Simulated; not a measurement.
The relaxed structure here is a generated cell of Ta: the first start was made by placing the elements on the sites of a structure type, and the end was not matched to a known phase here, so it may be hypothetical. Known forms of Ta include space group No. 229.

A relaxed structure of Ta. Computed with PBE (plane waves to 420 eV, PAW, scalar-relativistic).

```
CELL_PARAMETERS angstrom
      0.00000     2.59881     4.97859
      1.44237     0.00000     4.97859
      1.44237     2.59881     0.00000
ATOMIC_POSITIONS crystal
  Ta 0.25000 0.25000 0.25000
  Ta 0.00000 0.00000 0.00000
```

Problem. Find the space group and the Wyckoff positions (tolerance 0.01 Å).

Solution. Space group Fddd, origin choice 1 (No. 70); a = 2.885 Å, b = 5.198 Å, c = 9.957 Å, α = 90.00°, β = 90.00°, γ = 90.00°

```
atom  site  symmetry       x       y       z
----  ----  --------  ------  ------  ------
Ta      8a       222  0.0000  0.0000  0.0000
```

This is the AFLOW prototype A_oF8_70_a.

Problem. Give the shortest distances between elements (the closest pairs, up to four, under 3.6 Å).

Solution. Ta–Ta 2.88 Å.

```yaml
volume_per_atom: 18.66 Å³
band_gap: no gap (metallic)
Density of states at the Fermi level: about 1.1 states/eV/atom (0.05 eV Fermi–Dirac broadening, 19×19×19 k-mesh)
```

No spin polarisation in the result.

The run could not lose the symmetry of its start; a randomly shaken copy of 4 atoms returns to this structure.

All atoms sit on sites fixed by symmetry, so only the cell could relax.
